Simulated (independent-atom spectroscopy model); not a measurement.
BrF₅: photoelectron survey

Material: BrF₅, density 3.282 g/cm³ (from a DFT-relaxed cell). Simulated survey. Each area is atoms × Dirac-Hartree-Slater cross section × dipole angular factor (unpolarised light) × TPP-2M mean free path, with flat transmission and tabulated elemental binding energies, so there are no chemical shifts. The TPP-2M gap parameter is set to 0, which shortens the paths if the solid is an insulator. At this photon energy non-dipole terms are ignored and TPP-2M is extrapolated. Listed are full shells bound by more than 14 eV, with kinetic energy above 150 eV and area above 1 % of the strongest (a doublet is listed only if both partners pass the cuts on binding and kinetic energy, and then whole if its stronger partner passes 1 %); Auger lines and the 2s levels of N, O and F are left out, and shallow levels are bands in real solids.

Input settings:

```yaml
task: "xps"
elements: ["Br", "F"]
counts: [1, 5]
density: 3.282   # g/cm^3
photon_energy: 9251.7   # eV
source_analyser_angle: 54.7   # deg
valence_electrons: 42
tpp_gap_parameter: 0.0   # eV
```

Conditions: photon energy 9251.7 eV, 54.7° between source and analyser.

Peaks as binding energy (eV) (assignment, relative intensity): 27.0 (Br 4s, 2.2), 182.0 (Br 3p3/2, 12.2), 189.0 (Br 3p1/2, 6.8), 257.0 (Br 3s, 18.7), 685.4 (F 1s, 53.2), 1550.0 (Br 2p3/2, 74.7), 1596.0 (Br 2p1/2, 41.5), 1782.0 (Br 2s, 100.0).

Q: How do the shares of the listed intensity compare with the atomic fractions?

A: Br: 82.8 % of the intensity, 16.7 % of the atoms; F: 17.2 % of the intensity, 83.3 % of the atoms. Subshell cross sections and mean free paths differ from peak to peak.
